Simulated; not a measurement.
YbMg2Bi2 in space group P-3m1 (No. 164; Yb on 1a, Bi on 2d, Mg on 2d), PBE (plane waves, PAW), all energies at zero smearing, with the estimated change up to a 700 eV cutoff added, with one set of potentials and settings (totals compare only within such a set). Cell of 5 atoms (1 Yb, 2 Bi, 2 Mg): -42438.217 eV.

```tsv
element	reference phase	E (eV/atom)
Yb	Fm-3m, 1 atoms in the cell	-13795.0278
Bi	R-3m, 2 atoms in the cell	-12396.5536
Mg	P6_3/mmc, 2 atoms in the cell	-1923.8026
```

Formation energy per atom, worked out: (-42438.217 − 1×(-13795.0278) − 2×(-12396.5536) − 2×(-1923.8026))/5 = -0.495 eV/atom (-48 kJ per mol of atoms), at 0 K, without zero-point energy or fitted corrections.

The workflow started from an entry of the Crystallography Open Database (COD, 173 K). Its standing as an ambient phase is unchecked. The PBE relaxation kept the symmetry of its start; its stability against distortions is not shown here. The workflow began spin-polarised and lost its moments. The 4f shell is in the valence. No Hubbard U is applied. The references are the lowest solids computed at this level, not always the standard phases. Scalar-relativistic: spin–orbit coupling is off unless named, which matters more the heavier the elements.

Potentials: the later of the program's two PAW sets.
